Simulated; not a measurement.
CsPbCl3 (cubic perovskite), relaxed with HSE06 (plane waves, PAW): a = b = c = 5.7062 Å, α = β = γ = 90.00°.

- gap (eV) = 2.86
- B₀ by P(V) fit (GPa) = 23.2

Q: The same phase is relaxed and computed with PBEsol in the same code. What are the cell and these values now?

A: a = 5.6155 Å, b = 5.6155 Å, c = 5.6155 Å, α = 90.00°, β = 90.00°, γ = 90.00°.

- gap (eV) = 1.83
- B₀ by P(V) fit (GPa) = 24.9

Not the usual ambient phase: CsPbCl3, cubic perovskite. All cells were relaxed under the symmetry of their starts (and spin orders); stability against distortions was not tested throughout. Scalar-relativistic: spin–orbit coupling is off unless named, which matters more the heavier the elements.

Potentials: the later of the program's two PAW sets.

The program is a plane-wave DFT code.
